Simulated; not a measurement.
LuIn$_{3}$ (Cu3Au type)

```
CELL_PARAMETERS angstrom
      4.52035     0.00000     0.00000
      0.00000     4.52035     0.00000
      0.00000     0.00000     4.52035
ATOMIC_POSITIONS crystal
  Lu 0.00000 0.00000 0.00000
  In 0.50000 0.00000 0.50000
  In 0.00000 0.50000 0.50000
  In 0.50000 0.50000 0.00000
```

Grid over V/V₀ and (c/a)/(c/a)₀, subscript 0 meaning the relaxed cell; the conventional c axis lies along z; no internal relaxation.

Calculation: PBEsol (plane waves to 420 eV, PAW, scalar-relativistic). k mesh 10×10×10 (Γ-centred), Fermi-Dirac smearing 0.05 eV. Compression counts positive. With partly filled bands, the response to shear is sensitive to the k mesh, so small differences along c/a are uncertain. LuIn3 is run without spin polarisation. LuIn3 was relaxed with its symmetry unable to fall. The last digit holds for this mesh only.

Changes of σzz (GPa) from the point V/V₀ = 1.000, (c/a)/(c/a)₀ = 1.000 when one coordinate moves alone (two changes are said to add if the coupling is within 5 % of the smaller one, nearly so within 20 %):

| point | change |
|---|---|
| V/V₀ = 1.000, (c/a)/(c/a)₀ = 0.960 | 1.65 |
| V/V₀ = 1.000, (c/a)/(c/a)₀ = 0.980 | 0.81 |
| V/V₀ = 0.960, (c/a)/(c/a)₀ = 1.000 | 2.88 |
| V/V₀ = 0.980, (c/a)/(c/a)₀ = 1.000 | 1.36 |
| V/V₀ = 1.020, (c/a)/(c/a)₀ = 1.000 | -1.22 |
| V/V₀ = 1.040, (c/a)/(c/a)₀ = 1.000 | -2.30 |
| V/V₀ = 1.000, (c/a)/(c/a)₀ = 1.020 | -0.81 |
| V/V₀ = 1.000, (c/a)/(c/a)₀ = 1.040 | -1.58 |

Task: Do the two effects add at V/V₀ = 1.040, (c/a)/(c/a)₀ = 0.960? Give the computed change.

Result: The sum of the single changes is -2.30 + (1.65) = -0.65; the calculation gives -0.82, so the coupling contributes -0.17 (under 20 % of the smaller single change, nearly additive).

Task: Do the two effects add at V/V₀ = 0.980, (c/a)/(c/a)₀ = 0.960? Give the computed change.

Result: The sum of the single changes is 1.36 + (1.65) = 3.01; the calculation gives 3.10, so the coupling contributes 0.09 (under 20 % of the smaller single change, nearly additive).

(A scan under strain: stresses follow from slopes of the energy per volume, elastic moduli from its curvatures.)
